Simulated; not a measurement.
How far is this Al3Cu from the hull?

All numbers below come from an electronic-structure code, DFT PBE, scalar-relativistic, plane waves, PAW. All cells share a 420 eV cutoff and Γ-centred k meshes spaced at most about 0.3 Å⁻¹ (about 0.25 or finer for metals, 2π included). No spin polarisation.

Energies over the elements count from the elements' standard structures at the same level, with no fitted energy shifts.

Temperature and zero-point effects are left out.

The competitors are the elements and 6 reference phases of this chemical system (from databases or known types: Al2Cu, Al3Cu, Al3Cu2, Al4Cu9, AlCu, AlCu3), relaxed at the same level; other known phases may be missing.

The candidate was reached from: random cell.

```cif
data_structure
_symmetry_space_group_name_H-M 'Cmmm'
_symmetry_Int_Tables_number 65
_cell_length_a 4.1886
_cell_length_b 11.5920
_cell_length_c 2.8211
_cell_angle_alpha 90.000
_cell_angle_beta 90.000
_cell_angle_gamma 90.000
_cell_volume 136.98
loop_
_atom_site_label
_atom_site_type_symbol
_atom_site_symmetry_multiplicity
_atom_site_Wyckoff_symbol
_atom_site_fract_x
_atom_site_fract_y
_atom_site_fract_z
_atom_site_occupancy
Al1 Al 4 i 0.00000 0.18158 0.00000 1
Al2 Al 2 b 0.50000 0.00000 0.00000 1
Cu1 Cu 2 d 0.00000 0.00000 0.50000 1
```

Problem. Where does it stand against these competitors?

Solution. Not stable. Its formation energy is 0.021 eV/atom. The lowest competing mixture at this composition is this:

| phase | space group | source | share of atoms | ΔE_f (eV/atom) |
| --- | --- | --- | --- | --- |
| Al | - | element | 0.2500 | 0.000 |
| Al2Cu | Fm-3m (No. 225) | Materials Project | 0.7500 | -0.185 |

The mixture lies at -0.139 eV/atom, and the candidate lies 160 meV/atom above it (159 meV/atom from unrounded values). The candidate matches no cell in the subsets of the Crystallography Open Database and the Materials Project at hand. It is metastable at best. Whether it is a true minimum wasn't tested by phonons.
